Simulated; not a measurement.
SiMo₂C:
```
CELL_PARAMETERS angstrom
      3.07073     0.00000     0.00000
     -1.53536     2.65933     0.00000
      0.00000     0.00000    12.33595
ATOMIC_POSITIONS crystal
  Si 0.66667 0.33333 0.25000
  Si 0.33333 0.66667 0.75000
  Mo 0.66667 0.33333 0.90689
  Mo 0.33333 0.66667 0.09311
  Mo 0.33333 0.66667 0.40689
  Mo 0.66667 0.33333 0.59311
  C  0.00000 0.00000 0.00000
  C  0.00000 0.00000 0.50000
```

Relaxed with PBEsol. Special points in fractions of this cell's reciprocal vectors: Γ (0.000, 0.000, 0.000); M (0.500, 0.000, 0.000); K (0.333, 0.333, 0.000); A (0.000, 0.000, 0.500); L (0.500, 0.000, 0.500); H (0.333, 0.333, 0.500).

Problem. List the band energies nearest the Fermi level at these points for plane-wave PAW PBEsol with spin–orbit coupling.

Solution. In eV from the Fermi level; about four levels below and three above (degenerate sets whole), none deeper than 8.9 eV; points with the same levels are listed once.

```
k                    below                                    above
-  -----------------------  ---------------------------------------
Γ  -0.60 -0.60 -0.55 -0.55                      0.48 0.48 0.49 0.49
M  -3.08 -3.08 -0.89 -0.89                      0.30 0.30 0.34 0.34
K  -0.57 -0.57 -0.47 -0.47                      0.38 0.38 0.39 0.39
A  -0.75 -0.75 -0.75 -0.75  0.65 0.65 0.65 0.65 0.65 0.65 0.65 0.65
L  -0.48 -0.48 -0.48 -0.48                      0.64 0.64 0.64 0.64
H  -0.65 -0.65 -0.56 -0.56                      0.78 0.78 0.80 0.80
```

Space group P6_3/mmc. The start of the workflow was typed in or built on a structure type; neither database checked (COD, Materials Project) lists it. Whether it is the stable phase at ambient conditions was not checked. The cell was relaxed with PBEsol under the symmetry of its start; whether a distortion lowers the energy is not shown. No spin polarisation was allowed.

Potentials: the earlier of the program's two PAW sets. The files were generated under PBE; for other functionals the program regenerates the frozen cores, and for LDA and PBEsol the local potential too.
